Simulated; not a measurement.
CaClF:
```cif
data_Ca2Cl2F2
_chemical_formula_sum 'Ca2 Cl2 F2'
_space_group_name_H-M_alt 'P4/nmm :1'
_space_group_IT_number 129
_space_group_name_Hall 'P 4ab 2ab -1ab'
_cell_length_a 3.86636
_cell_length_b 3.86636
_cell_length_c 6.87520
_cell_angle_alpha 90.000
_cell_angle_beta 90.000
_cell_angle_gamma 90.000
loop_
_space_group_symop_operation_xyz
  'x, y, z'
  '-y+1/2, x+1/2, z'
  '-x, -y, z'
  'y+1/2, -x+1/2, z'
  'x+1/2, -y+1/2, -z'
  '-y, -x, -z'
  '-x+1/2, y+1/2, -z'
  'y, x, -z'
  '-x+1/2, -y+1/2, -z'
  'y, -x, -z'
  'x+1/2, y+1/2, -z'
  '-y, x, -z'
  '-x, y, z'
  'y+1/2, x+1/2, z'
  'x, -y, z'
  '-y+1/2, -x+1/2, z'
loop_
_atom_site_label
_atom_site_type_symbol
_atom_site_symmetry_multiplicity
_atom_site_Wyckoff_symbol
_atom_site_fract_x
_atom_site_fract_y
_atom_site_fract_z
_atom_site_occupancy
Ca1 Ca 2 c 0.50000 0.00000 0.19318 1
Cl1 Cl 2 c 0.00000 0.50000 0.35328 1
F1 F 2 a 0.00000 0.00000 0.00000 1
```

Relaxed at zero pressure with DFT-r²SCAN with PAW potentials.

Task: The volume is raised by 6 % and shape and atoms relax at that volume. What pressure results, and how do the axes share the change?

Result: -1.5 GPa; a -0.6 %, b -0.6 %, c 7.3 %; the energy rises by 7 meV/atom.

Task: The gap sampled on the k-mesh is 6.28 eV before. And after?

Result: 6.27 eV.

Task: Give the new structure.

Result: 
Space group P4/nmm, origin choice 1 (No. 129); a = b = 3.843 Å, c = 7.378 Å, α = β = γ = 90.00°

```json
[
 {"atom": "Ca", "site": "2c", "symmetry": "4mm", "x": "0.5000", "y": "0.0000", "z": "0.1822"},
 {"atom": "Cl", "site": "2c", "symmetry": "4mm", "x": "0.0000", "y": "0.5000", "z": "0.3402"},
 {"atom": "F", "site": "2a", "symmetry": "-4m2", "x": "0.0000", "y": "0.0000", "z": "0.0000"}
]
```

The phase is kept; no other phase was compared at this pressure.

The workflow started from a Materials Project entry (that database holds measured and hypothetical structures alike); the Crystallography Open Database files this formula in space group No. 129, but the cells were not matched. Whether it is the stable phase at ambient conditions was not checked. Symmetry was held in the r²SCAN relaxation; whether a distortion lowers the energy is not shown.

Potentials: the later of the program's two PAW sets.
